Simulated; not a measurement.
According to r²SCAN (plane waves, PAW), CsSnBr3 in the cubic perovskite structure (Pm-3m) relaxes to a = 5.819 Å. Cs has 12 nearest neighbours from 4.11 Å (cuboctahedral); Sn has 6 nearest neighbours from 2.91 Å (octahedral). Its formation energy from the elements is -1.36 eV/atom, with no fitted shifts.

It is gapped at this level: 0.61 eV (direct). The valence maximum lies at R and the conduction minimum at R. The screened hybrid HSE06 puts the gap at 0.81 eV. Gap from r²SCAN with spin–orbit coupling: 0.26 eV. The hole mass is 0.057 mₑ (isotropic).

The bulk modulus is 21.8 GPa. The relaxed-ion elastic constants in GPa are C11 = 50.2, C12 = 7.6, C44 = 5.8. The elastic constants imply a Debye temperature near 153 K. Without the LO–TO term the highest mode at Γ lies at 1.76 THz. Bader charges are Cs +0.89, Sn +1.18, Br -0.69 e.

The r²SCAN relaxation kept the symmetry of its start; of distortions, only those at the zone centre were tested. The references are the lowest solids computed at this level, not always the standard phases. Spin–orbit coupling is left out wherever it is not named.

Potentials: the later of the program's two PAW sets.
